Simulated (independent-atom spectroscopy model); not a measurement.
# Ion backscattering of Ti₄CN₃

Material: Ti₄CN₃, density 5.264 g/cm³ (from a DFT-relaxed cell). Simulated ion backscattering from a thin film (Rutherford cross sections with L'Ecuyer screening, mean atomic weights, no energy loss or resonances); ideal resolution, and atoms about as light as the ion give no peak.

Conditions: 0.1 MeV ¹H ions, scattering angle 170°.

```
energy (keV)  assignment  relative intensity  kinematic factor  cross section (b/sr)
        71.6           C                 1.9            0.7163                  4.64
        75.1           N                 7.7            0.7513                  6.34
        92.0          Ti               100.0            0.9198                  61.7
```
